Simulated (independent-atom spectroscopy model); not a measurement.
X-ray fluorescence of LuSeO₃F

Material: LuSeO₃F, density 5.506 g/cm³ (from a DFT-relaxed cell). Simulated primary fluorescence of a thick homogeneous sample (Sherman equation, xraylib cascade cross sections); no secondary enhancement or detector response. Only a fixed set of main lines is modelled (Kα, Kβ; from Sc Lℓ, Lη, Lα, Lβ1-4,6,15, Lγ1-3; from Gd Mα and Mβ, which are rough), and Siegbahn partners within 80 eV are merged at their weighted mean. Lines under 1 keV or 0.3 % are left out.

Conditions: 12 keV photons, incidence 45°, take-off 45° from the surface.

```csv
energy (keV),assignment,relative intensity,depth (μm)
1.582,"Lu Mα1,2",1.8,0.56
1.633,Lu Mβ,0.39,0.40
6.753,Lu Lℓ,3.8,4.4
7.650,"Lu Lα1,2",100.0,5.2
7.857,Lu Lη,1.7,5.4
8.607,Lu Lβ4,9.1,6.0
8.709,Lu Lβ1,69.9,6.1
8.738,Lu Lβ6,1.2,6.1
8.847,Lu Lβ3,12.2,6.2
9.048,"Lu Lβ2,15",20.7,6.3
10.144,Lu Lγ1,10.4,5.0
10.490,"Lu Lγ2,3",3.9,4.5
```

The depth is the 1/e sampling depth of each line in this geometry.

No peak is listed for Se, O, F: its lines are not excited, lie outside the range or fall under the cut.
